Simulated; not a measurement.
## Fields on a plane of CoSn3 (space group Cmce)

```yaml
crystal:
  lattice:
    - [8.37874, -3.10178, 0.00000]
    - [8.37874, 3.10178, 0.00000]
    - [0.00000, 0.00000, 6.20815]
  atoms:
    - { symbol: Co, position: [0.42030, 0.42030, 0.00000] }
    - { symbol: Co, position: [0.57970, 0.57970, 0.00000] }
    - { symbol: Co, position: [0.07970, 0.07970, 0.50000] }
    - { symbol: Co, position: [0.92030, 0.92030, 0.50000] }
    - { symbol: Sn, position: [0.83629, 0.16371, 0.16317] }
    - { symbol: Sn, position: [0.16371, 0.83629, 0.83683] }
    - { symbol: Sn, position: [0.66371, 0.33629, 0.66317] }
    - { symbol: Sn, position: [0.33629, 0.66371, 0.33683] }
    - { symbol: Sn, position: [0.01734, 0.65237, 0.18161] }
    - { symbol: Sn, position: [0.98266, 0.34763, 0.81839] }
    - { symbol: Sn, position: [0.48266, 0.84763, 0.68161] }
    - { symbol: Sn, position: [0.51734, 0.15237, 0.31839] }
    - { symbol: Sn, position: [0.65237, 0.01734, 0.81839] }
    - { symbol: Sn, position: [0.34763, 0.98266, 0.18161] }
    - { symbol: Sn, position: [0.84763, 0.48266, 0.31839] }
    - { symbol: Sn, position: [0.15237, 0.51734, 0.68161] }
```

The slice is a (100) plane (indices of the conventional cell) through the point (0.580, 0.580, 0.000) (fractional), spanned by u = [1 -1 0] and v = [001] in vectors of this cell: u (6.20 Å) and v (6.21 Å, at 90° to u). It covers one period; positions are fractions (u, v).

Atoms on it: Co at (0.00, 0.00); Co at (0.50, 0.50).

The numbers are results of PBEsol (plane waves to 420 eV, PAW, scalar-relativistic), not measurements. k mesh 7×7×6. Inside the PAW spheres the values are not all-electron values, and peaks at nuclei hang on which shells count as valence. CoSn3 is run without spin polarisation. CoSn3 was relaxed with its symmetry unable to fall. This structure of CoSn3 comes from the Materials Project and wasn't matched to a measured cell, so whether it has been observed is unchecked.

```
v \ u  0.00  0.12  0.25  0.38  0.50  0.62  0.75  0.88
-----  ----  ----  ----  ----  ----  ----  ----  ----
0.92   0.58  0.17  0.32  0.19  0.18  0.24  0.35  0.17
0.83   0.18  0.31  0.35  0.25  0.22  0.27  0.37  0.31
0.75   0.30  0.36  0.36  0.34  0.30  0.36  0.36  0.34
0.67   0.22  0.27  0.37  0.31  0.18  0.31  0.35  0.25
0.58   0.18  0.24  0.35  0.17  0.58  0.17  0.32  0.19
0.50   0.18  0.19  0.30  0.24     x  0.24  0.30  0.19
0.42   0.18  0.19  0.32  0.17  0.58  0.17  0.35  0.24
0.33   0.22  0.25  0.35  0.31  0.18  0.31  0.37  0.27
0.25   0.30  0.34  0.36  0.36  0.30  0.34  0.36  0.36
0.17   0.18  0.31  0.37  0.27  0.22  0.25  0.35  0.31
0.08   0.58  0.17  0.35  0.24  0.18  0.19  0.32  0.17
0.00      x  0.24  0.30  0.19  0.18  0.19  0.30  0.24
```

Values: electron localisation function (ELF). Points within 0.5 Å of a nucleus are blanked (x), as the pseudised field means little there.

```
|xxxx.#%%%%@@@@%###%#.xxx|
|xxxx=#%###%@@%*++*##=xxx|
|xxx:*##***%%%#+=-=+**:xx|
| .=*#**++*#%%#+-:-=*#*=.|
|###**++=+*#%%#*=--=+*###|
|%%#+===+*#%%%%#+===+*#%%|
|%#*=--=+*######**++=+*#%|
|%#+-:-=*#*=. .=*#**++*#%|
|%#+=-=+**:xxxxx:*##***%%|
|@%*++*##=xxxxxxx=#%###%@|
|@@%###%#.xxxxxxx.#%%%%@@|
|@@@%%%%# xxxxxxx #%%%%@@|
|@@@%%%%#.xxxxxxx.#%###%@|
|@@%###%#=xxxxxxx=##*++*%|
|%%%***##*:xxxxx:**+=-=+#|
|%%#*++**#*=. .=*#*=-:-+#|
|%%#*+=++**######*+=--=*#|
|%%%#*+===+#%%%%#*+===+#%|
|####*+=--=*#%%#*+=++**##|
| .=*#*=-:-+#%%#*++**#*=.|
|xxx:**+=-=+#%%%***##*:xx|
|xxxx=##*++*%@@%###%#=xxx|
|xxxx.#%###%@@@@%%%%#.xxx|
|xxxx #%%%%@@@@@%%%%# xxx|
```
Scale: ten equal steps from 0.32 (start of ' ') to 6.07 (end of '@'), in the order ' .:-=+*#%@'. Values: electrostatic potential energy of an electron, from the cell's mean, in eV. The map has 24 points along u (one character each, u = 0 at the left) and 24 along v (v = 0 in the bottom row). Points within 1 Å of a nucleus are blanked (x), as the pseudised field means little there. The zero, the cell's mean, hangs on the PAW cores.
